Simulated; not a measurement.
SiO2:
```yaml
crystal:
  lattice:
    - [0.00000, 3.70063, 3.70063]
    - [3.70063, 0.00000, 3.70063]
    - [3.70063, 3.70063, 0.00000]
  atoms:
    - { symbol: Si, position: [0.75000, 0.75000, 0.75000] }
    - { symbol: Si, position: [0.50000, 0.50000, 0.50000] }
    - { symbol: O, position: [0.62500, 0.62500, 0.12500] }
    - { symbol: O, position: [0.62500, 0.12500, 0.62500] }
    - { symbol: O, position: [0.62500, 0.62500, 0.62500] }
    - { symbol: O, position: [0.12500, 0.62500, 0.62500] }
```

Relaxed with r²SCAN.

Problem. Give the optical modes at the zone centre with their infrared and Raman activity from DFPT, r²SCAN in a plane-wave PAW code.

Solution. Transverse frequencies, without the LO–TO term; a row sums one degenerate level.

```
ω (cm⁻¹)  degeneracy  IR ((D/Å)²/amu)  Raman (Å⁴/amu)  activity  symmetry
--------  ----------  ---------------  --------------  --------  --------
88i                3             0.00               0    silent       T2u
364                2             0.00               0    silent        Eu
433                3            29.39               0        IR       T1u
761                3             0.00            0.63     Raman       T2g
1137               3            99.79               0        IR       T1u
1215               1             0.00               0    silent       A2u
```

Problem. How high does the top mode go among those that the LO–TO term moves?

Solution. 1291 cm⁻¹ for q along x.

Space group Fd-3m. This is a known high-temperature phase of the composition, computed here at zero pressure and temperature. The r²SCAN relaxation kept the symmetry of its start. At this level the phase is dynamically unstable (imaginary phonons).

Potentials: the later of the program's two PAW sets.
